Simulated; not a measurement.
# Energy over volume and axial ratio for RbH (rock salt)

RbH (rock salt)

```xyz
2
Lattice="0.0000 3.0031 3.0031 3.0031 0.0000 3.0031 3.0031 3.0031 0.0000" Properties=species:S:1:pos:R:3 pbc="T T T"
Rb     3.0031     3.0031     3.0031
H      0.0000     0.0000     0.0000
```

The relaxed cell is deformed in two ways at once: its volume V is scaled, and at that volume it is stretched along z (the c axis of the conventional cell) so that c/a changes. Fractional atomic positions are held.

All values below come from r2SCAN (plane waves to 500 eV, PAW, scalar-relativistic). k mesh 10×10×10 (Γ-centred), Fermi-Dirac smearing 0.05 eV. The energy includes the smearing's −TS. Compression counts positive. RbH was relaxed with its symmetry unable to fall. ΔE is measured from the relaxed starting cell.

ΔE (meV/atom), with V/V₀ across and (c/a)/(c/a)₀ down:

```tsv
(c/a)/(c/a)₀ \ V/V₀	0.920	0.960	1.000	1.040	1.080
0.920	20.3	13.1	10.0	10.4	13.6
0.960	10.3	4.3	2.3	3.6	7.6
1.000	7.3	1.7	0.0	1.6	5.9
1.040	9.9	3.9	2.0	3.3	7.4
1.080	16.9	10.0	7.3	7.9	11.3
```

σzz − σxx (GPa), with V/V₀ across and (c/a)/(c/a)₀ down:

```
(c/a)/(c/a)₀ \ V/V₀  0.920  0.960  1.000  1.040  1.080
-------------------  -----  -----  -----  -----  -----
0.920                 3.12   2.64   2.24   1.89   1.59
0.960                 1.43   1.21   1.02   0.86   0.72
1.000                 0.00   0.00   0.00   0.00   0.00
1.040                -1.24  -1.04  -0.87  -0.73  -0.60
1.080                -2.32  -1.95  -1.63  -1.36  -1.12
```

Derived quantities:

The shear modulus C′ = (C11 − C12)/2 (fit, atoms clamped) comes out as 11.7 GPa. Lowest place on the grid: V/V₀ = 1.000, (c/a)/(c/a)₀ = 1.000 (0.0 meV/atom). Highest place on the grid: V/V₀ = 0.920, (c/a)/(c/a)₀ = 0.920 (20.3 meV/atom).

(A scan under strain: stresses follow from slopes of the energy per volume, elastic moduli from its curvatures.)
